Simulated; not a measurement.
A starting guess for SiCO4:

```yaml
crystal:
  lattice:
    - [-2.10000, 2.10000, 3.10000]
    - [2.10000, -2.10000, 3.10000]
    - [2.10000, 2.10000, -3.10000]
  atoms:
    - { symbol: Si, position: [0.00000, 0.00000, 0.00000] }
    - { symbol: C, position: [0.75000, 0.25000, 0.50000] }
    - { symbol: O, position: [0.37500, 0.32500, 0.45000] }
    - { symbol: O, position: [0.87500, 0.92500, 0.55000] }
    - { symbol: O, position: [0.67500, 0.12500, 0.05000] }
    - { symbol: O, position: [0.07500, 0.62500, 0.95000] }
```

Q: What pressure and largest force component does plane-wave PAW r²SCAN find here?

A: 3.7 GPa and 5.80 eV/Å.

Q: Cell and atoms are relaxed under the start's symmetry. What changes?

A: The volume grows by 13.6 % and the energy changes by -500 meV/atom; space group I-4. Structure at the end of this first relaxation, on an 8×8×8 k-mesh:
```yaml
crystal:
  lattice:
    - [-2.17801, 2.17801, 3.27528]
    - [2.17801, -2.17801, 3.27528]
    - [2.17801, 2.17801, -3.27528]
  atoms:
    - { symbol: Si, position: [0.00000, 0.00000, 0.00000] }
    - { symbol: C, position: [0.75000, 0.25000, 0.50000] }
    - { symbol: O, position: [0.41283, 0.27683, 0.42635] }
    - { symbol: O, position: [0.85048, 0.98648, 0.57365] }
    - { symbol: O, position: [0.72317, 0.14952, 0.13600] }
    - { symbol: O, position: [0.01352, 0.58717, 0.86400] }
```

The start of the workflow was typed in or built on a structure type; neither database checked (COD, Materials Project) lists it. Its standing as an ambient phase is unchecked. The cell was relaxed with r²SCAN under the symmetry of its start; whether a distortion lowers the energy is not shown.

Potentials: the earlier of the program's two PAW sets. The files were generated under PBE; for other functionals the program regenerates the frozen cores, and for LDA and PBEsol the local potential too.
